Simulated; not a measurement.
Here is the system:

GaN:
```
CELL_PARAMETERS angstrom
      0.00000     2.24893     2.24893
      2.24893     0.00000     2.24893
      2.24893     2.24893     0.00000
ATOMIC_POSITIONS crystal
  Ga 0.00000 0.00000 0.00000
  N  0.25000 0.25000 0.25000
```

This is the r²SCAN-relaxed structure.

Question: All from plane-wave PAW r²SCAN, unless another level is named. Predict the Bader charges.

Answer: Ga +1.64, N -1.64 e.

Space group F-43m (zinc blende). The cell was relaxed with r²SCAN under the symmetry of its start.

Potentials: the later of the program's two PAW sets.
